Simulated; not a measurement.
# CmNiAs (space group P-6m2, from a cell of SmNiAs)

Level of theory: DFT, PBE+U (U_eff = 2 eV on Cm 5f), scalar-relativistic, collinear spin; plane waves to 420 eV with PAW datasets, Γ-centred 8×8×8 mesh, 0.05 eV Gaussian smearing; PAW files: the program's generated set soft_2.

```
CELL_PARAMETERS angstrom
4.08668 0.00000 0.00000
-2.04334 3.53917 0.00000
0.00000 0.00000 4.01811
ATOMIC_POSITIONS crystal
As 0.66667 0.33333 0.50000
Ni 0.33333 0.66667 0.50000
Cm 0.00000 0.00000 0.00000
```

This is a trial structure made by placing the elements on a prototype's sites, so it needn't be the stable form.

Magnetic state: ferromagnetic, site spin moments Cm 6.89 μB.

The run above is the reference. The same cell was run again with other input settings; several of them aren't fit for production, so the rows show the settings' effect and aren't properties of the material.

```tsv
keys changed	outcome	ΔE (meV/atom)	P (GPa)	gap on the mesh (eV)	cell moment (μB)	largest force component (eV/Å)	SCF iterations	rough core-seconds	new warnings
none (reference)	converged	0.0	0.0	metal	7.23	0.000	–	–	–
kpoints.mp_grid.grid: [8, 8, 8] → [10, 10, 10]	converged	0.6	0.0	metal	7.19	0.000	13	40	–
kpoints.mp_grid.grid: [8, 8, 8] → [3, 3, 3]	converged	50.1	0.0	metal	7.29	0.000	12	6	–
scf.mixing.algorithm: "broyden"; scf.mixing.beta: 0.5; scf.mixing.ndim: 2; scf.eigensolver.kind: "davidson"	converged	0.0	0.0	metal	7.23	0.000	19	50	–
scf.mixing.algorithm: "anderson"; scf.mixing.beta: 0.5; basis.ecutrho_ratio: 4 → 8; scf.lower_state_search: "light"	converged	0.0	0.0	metal	7.23	0.000	15	30	–
```

ΔE is the energy with the smearing extrapolated to zero. It is left out where the change alters the Hamiltonian or the spin treatment. The varied runs start from atomic densities (corrected by the program's trained start where that serves), with the default search for lower states unless a row changes it, while the reference went on from a saved state, so a magnet may end in another state whatever the setting.

**Question.** What happens with these changes: scf.occupations.width: 0.05 → null; scf.occupations.method: "gaussian" → "tetrahedron_uncorrected"; scf.n_extra_bands: 32; scf.mixing.algorithm: "msr1"; scf.mixing.beta: 0.5; scf.mixing.ndim: 16?

**Answer.** outcome converged, ΔE (meV/atom) 10.4, P (GPa) 0.0, gap on the mesh (eV) metal, cell moment (μB) 7.19, largest force component (eV/Å) 0.000, SCF iterations 15, rough core-seconds 40, new warnings band table not solved further.

**Question.** What happens with these changes: kpoints.mp_grid.grid: [8, 8, 8] → [3, 3, 3]; scf.convergence.dr2_threshold: 1e-06?

**Answer.** outcome converged, ΔE (meV/atom) 50.1, P (GPa) 0.0, gap on the mesh (eV) metal, cell moment (μB) 7.29, largest force component (eV/Å) 0.000, SCF iterations 11, rough core-seconds 6, new warnings force scf threshold loose; stress scf threshold loose.

3 further runs (cut off, refused for memory, with changed atoms or starts, or in doubt) are left out.

Of the reference: For elements this heavy, spin–orbit coupling would shift levels and gaps; it isn't included here. The run wasn't fully tested for a lower electronic state. Site moments are of spin, integrated over atomic spheres.

Hardware for the timed runs behind this: 2 threads of Arm Neoverse V2. The hosts were shared, and the program was a development build.
